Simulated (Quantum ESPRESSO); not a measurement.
## NaHF2 (changed cell): field gradients at the nuclei

```xyz
4
Lattice="1.6803 0.9701 4.6622 -1.6803 0.9701 4.6622 0.0000 -1.9403 4.6622" Properties=species:S:1:pos:R:3 pbc="T T T"
Na     0.0000     0.0000     0.0000
H      0.0000     0.0000     6.9934
F      0.0000     0.0000     8.1347
F      0.0000     0.0000     5.8521
```
The cell was made here from a computed Materials Project entry: strained by +2 % along the unique axis and by -1 % across it, atoms relaxed (PBE without dispersion, pw.x of a modified build of Quantum ESPRESSO, symmetry kept). The parent is NaHF2 in R-3m; whether this form has been observed was not checked. Stability against distortions was not tested.

Computed: field gradients by PBE PAW (JTH datasets; density from pw.x of Quantum ESPRESSO, gradients reconstructed from it by a script), 30 Ha, k-mesh 8×8×8 through Γ.

```csv
site,site symmetry,Vzz (10²¹ V/m²),η_Q,∣C_Q∣ (MHz)
Na (atom 1),-3m,0.24,0.00,0.61 (²³Na)
H (atom 2),-3m,0.83,0.00,0.057 (²H)
"F (atoms 3, 4)",3m,10.67,0.00,–
```

Quadrupole moments taken as inputs (sizes, barn, from the tables of PySCF and pymatgen): ²³Na 0.104, ²H 0.00286.

Convention: |Vzz| is the largest principal value, η_Q = (Vxx − Vyy)/Vzz, |C_Q| = |eQVzz/h|. Cores are frozen. Against all-electron runs on small test molecules, this scheme's |Vzz| missed by −3 to +1 % on H, −6 to +4 % (−29 % in KF) on F. Na had no test against all-electron runs. Static lattice: thermal averaging is not included.
